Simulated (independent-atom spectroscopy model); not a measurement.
X-ray reflectivity of Pd / Si

Simulated: specular X-ray reflectivity by Parratt recursion with Névot-Croce roughness and Henke factors; no beam divergence or background; θ is the grazing angle of incidence, not 2θ. Photon energy 17479.3 eV; layers from the top.

```tsv
layer	density (g/cm³)	thickness (nm)	roughness of its top (nm)
Pd	10.42	7.27	0.42
Si	2.33	substrate	0.85
```

| θ (°) | log₁₀ R |
| --- | --- |
| 0.1 | -0.01 |
| 0.15 | -0.11 |
| 0.2 | -0.34 |
| 0.25 | -0.83 |
| 0.3 | -1.75 |
| 0.35 | -2.81 |
| 0.4 | -2.32 |
| 0.45 | -2.35 |
| 0.5 | -2.68 |
| 0.55 | -3.24 |
| 0.6 | -3.64 |
| 0.65 | -3.54 |
| 0.7 | -3.56 |
| 0.75 | -3.75 |
| 0.8 | -4.06 |
| 0.85 | -4.33 |
| 0.9 | -4.44 |
| 0.95 | -4.52 |
| 1 | -4.67 |
| 1.05 | -4.86 |
| 1.1 | -5.06 |
| 1.15 | -5.22 |
| 1.2 | -5.36 |
| 1.25 | -5.51 |
| 1.3 | -5.68 |
| 1.35 | -5.85 |
| 1.4 | -6.01 |
| 1.45 | -6.18 |
| 1.5 | -6.34 |
| 1.55 | -6.51 |
| 1.6 | -6.68 |
| 1.65 | -6.86 |
| 1.7 | -7.03 |
| 1.75 | -7.21 |
| 1.8 | -7.39 |
| 1.85 | -7.57 |
| 1.9 | -7.75 |
| 1.95 | -7.94 |
| 2 | -8.13 |
| 2.05 | -8.32 |

The reflectivity stays below one half from 0.2° on. Away from its ends the grid shows 2 minima deeper than 0.02 in log₁₀ R, and log₁₀ R is -8.3 at 2.05°.
